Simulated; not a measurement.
One crystal and one scan (energy against volume) at two levels, PBE (plane waves to 420 eV, PAW, scalar-relativistic) and PBEsol (plane waves to 420 eV, PAW, scalar-relativistic), each from its own relaxed cell and on its own mesh. The cell shown is that of PBE.

hypothetical TaAs (CsCl type)

```xyz
2
Lattice="3.2145 0.0000 0.0000 0.0000 3.2145 0.0000 0.0000 0.0000 3.2145" Properties=species:S:1:pos:R:3 pbc="T T T"
Ta     0.0000     0.0000     0.0000
As     1.6073     1.6073     1.6073
```

E(V) scan at fixed shape, V₀ the volume above. Symmetry pins the atoms to their sites.

The energy includes the smearing's −TS. Spin-orbit coupling is left out, though Ta is heavy. TaAs is run without spin polarisation. TaAs was placed on the CsCl prototype; in this space group it isn't among the measured cells at hand, so it is a hypothetical phase, unless it forms under other conditions. TaAs was relaxed with its symmetry unable to fall. Percentages come from the unrounded values. Both scans cover V/V₀ from 0.940 to 1.060.

Results of PBE:

* **Lattice constant a (Å)**: 3.215
* **Pressure at the smallest volume (GPa)**: 12.7
* **Energy cost of the largest compression (meV/atom)**: 37
* **Energy cost of the largest expansion (meV/atom)**: 30
* **Bulk modulus B₀ (third-order Birch-Murnaghan fit) (GPa)**: 179.1
* **Pressure for 5 % compression (fit) (GPa)**: 10.3

Q: Estimate the PBEsol values.

A: 
```
quantity                                                 PBEsol     PBE − PBEsol
-------------------------------------------------------  ------  ---------------
Lattice constant a (Å)                                    3.178  +0.037 (+1.1 %)
Pressure at the smallest volume (GPa)                      13.8      -1.1 (-8 %)
Energy cost of the largest compression (meV/atom)            39        -2 (-5 %)
Energy cost of the largest expansion (meV/atom)              32        -2 (-5 %)
Bulk modulus B₀ (third-order Birch-Murnaghan fit) (GPa)   195.0   -15.9 (-8.1 %)
Pressure for 5 % compression (fit) (GPa)                   11.2      -0.9 (-8 %)
```

PBE gives the higher value for: lattice constant a. PBE gives the lower value for: pressure at the smallest volume; energy cost of the largest compression; energy cost of the largest expansion; bulk modulus B₀; pressure for 5 % compression. Neither level is exact: the differences show how much the result hangs on the functional.

(Under strain, the slope of the energy per volume gives the stress and its curvature an elastic modulus.)
